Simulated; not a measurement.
The cell whose phonons are given is a generated cell of Ag: the first start was made by placing the elements on the sites of a structure type, and the end was not matched to a known phase here, so it may be hypothetical. Known forms of Ag include space group No. 225.

Phonons of a relaxed structure of Ag by density-functional perturbation theory (low response-accuracy setting, no LO–TO term) at the zone centre. These are PBE (plane waves to 420 eV, PAW, scalar-relativistic) values and carry that method's errors. Γ-centred k-mesh 8×8×8, Fermi–Dirac smearing 0.05 eV. The values are rounded to 5 cm⁻¹; in metals and narrow-gap cells they move by 10 % and more with mesh and smearing.

```cif
data_Ag8
_chemical_formula_sum 'Ag8'
_space_group_name_H-M_alt 'P 1'
_space_group_IT_number 1
_cell_length_a 5.28486
_cell_length_b 5.28486
_cell_length_c 5.28486
_cell_angle_alpha 90.000
_cell_angle_beta 90.000
_cell_angle_gamma 90.000
loop_
_space_group_symop_operation_xyz
  'x, y, z'
loop_
_atom_site_label
_atom_site_type_symbol
_atom_site_fract_x
_atom_site_fract_y
_atom_site_fract_z
_atom_site_occupancy
Ag1 Ag 0.25000 0.00000 0.50000 1
Ag2 Ag 0.75000 0.00000 0.50000 1
Ag3 Ag 0.00000 0.50000 0.25000 1
Ag4 Ag 0.00000 0.50000 0.75000 1
Ag5 Ag 0.50000 0.25000 0.00000 1
Ag6 Ag 0.50000 0.75000 0.00000 1
Ag7 Ag 0.00000 0.00000 0.00000 1
Ag8 Ag 0.50000 0.50000 0.50000 1
```

Space group Pm-3n (No. 223).

```tsv
q	wavenumbers (cm⁻¹; i marks imaginary)
Γ	0 (×3), 40 (×6), 45 (×3), 55 (×3), 115 (×3), 125 (×3), 225 (×3)
```

Question: What do these wavenumbers say about the structure?

Answer: No instability shows at these points (nothing beyond 15i cm⁻¹, the threshold used here). Other wavevectors were not sampled, so this does not prove stability.

No spin polarisation in the result.
